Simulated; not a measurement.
C in space group Fd-3m (No. 227; C on 32e) at seven volumes, PBEsol (plane waves, PAW), atoms relaxed at each in a fixed cubic cell. One row is withheld.

| V (Å³/atom) | P (GPa) | gap on the k-mesh (eV) |
|---|---|---|
| 11.947 | 18.39 | 2.15 |
| 12.341 | 11.36 | 2.18 |
| 12.735 | ? | ? |
| 13.129 | -0.01 | 2.25 |
| 13.523 | -4.59 | 2.30 |
| 13.916 | -8.54 | 2.34 |
| 14.310 | -11.96 | 2.39 |

Question: Fit the shown pressures and predict the withheld one.

Answer: P = (3/2)B₀(x^(7/2) − x^(5/2))[1 + (3/4)(B′ − 4)(x − 1)] with x = (V₀/V)^(2/3). Least squares on the six rows gives V₀ = 13.128 Å³/atom, B₀ = 163 GPa, B′ = 3.78. At V = 12.735, x = 1.0205 and P = 5.25 GPa. The run itself gave 5.27 GPa.

Question: Do the same for the gap.

Answer: A parabola in y = ln(V/V₀) gives E_g = 2.25 + (1.4)y + (3)y² eV; at y = -0.0304 that is 2.21 eV. The run gave 2.22 eV.

The start of the workflow was typed in or built on a structure type. It is T-carbon, an open framework in which a C₄ tetrahedron stands in place of each atom of diamond, and not diamond itself. The PBEsol relaxation kept the symmetry of its start; whether a distortion lowers the energy is not shown.

Potentials: the earlier of the program's two PAW sets. The files were generated under PBE; for other functionals the program regenerates the frozen cores, and for LDA and PBEsol the local potential too.
